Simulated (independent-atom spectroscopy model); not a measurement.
# Photoelectron survey of K₂TiF₆

Material: K₂TiF₆, density 3.001 g/cm³ (from a cell in the Crystallography Open Database). Simulated survey. Each area is atoms × Dirac-Hartree-Slater cross section × dipole angular factor (unpolarised light) × TPP-2M mean free path, with flat transmission and tabulated elemental binding energies, so there are no chemical shifts. The TPP-2M gap parameter is set to 0, which shortens the paths if the solid is an insulator. Listed are full shells bound by more than 14 eV, with kinetic energy above 150 eV and area above 1 % of the strongest (a doublet is listed only if both partners pass the cuts on binding and kinetic energy, and then whole if its stronger partner passes 1 %); Auger lines and the 2s levels of N, O and F are left out, and shallow levels are bands in real solids.

Conditions: photon energy 1486.7 eV, 60° between source and analyser.

```tsv
binding energy (eV)	assignment	relative intensity
18.3	K 3p	4.2
32.6	Ti 3p	4.6
34.8	K 3s	3.4
58.7	Ti 3s	2.8
294.6	K 2p3/2	25.6
297.3	K 2p1/2	13.1
378.6	K 2s	22.4
453.8	Ti 2p3/2	22.5
460.2	Ti 2p1/2	11.6
560.9	Ti 2s	13.8
685.4	F 1s	100.0
```

Q: How do the shares of the listed intensity compare with the atomic fractions?

A: F: 44.7 % of the intensity, 66.7 % of the atoms; K: 30.7 % of the intensity, 22.2 % of the atoms; Ti: 24.7 % of the intensity, 11.1 % of the atoms. Subshell cross sections and mean free paths differ from peak to peak.
